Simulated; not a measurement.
LiH (rock salt, Fm-3m) under volume change, PBE (plane waves, PAW), scaled uniformly.

```csv
V (Å³/atom),E − E(relaxed) (meV/atom),P (GPa),gap on the k-mesh (eV)
7.317,8.5,4.01,2.91
7.558,3.6,2.50,2.94
7.800,0.9,1.17,2.96
8.041,0.0,0.01,2.98
8.282,?,?,?
8.523,?,?,?
8.765,6.5,-2.71,3.04
```

Q: What belongs in the gaps?

A: 
- 8.523, E − E(relaxed) (meV/atom): 3.0
- 8.523, P (GPa): -1.92
- 8.523, gap on the k-mesh (eV): 3.03
- 8.282, E − E(relaxed) (meV/atom): 0.8
- 8.282, P (GPa): -1.02
- 8.282, gap on the k-mesh (eV): 3.01

Q: What does a third-order Birch–Murnaghan fit give for V₀, B₀ and B′?

A: V₀ = 8.04 Å³/atom, B₀ = 36.4 GPa, B′ = 3.3.

Q: How does the gap respond to pressure near equilibrium?

A: dE_g/d ln V ≈ 0.7 eV, so dE_g/dP = −(dE_g/d ln V)/B₀ ≈ -21 meV/GPa (for the gap sampled on this mesh).

The PBE relaxation kept the symmetry of its start.

Potentials: the later of the program's two PAW sets.
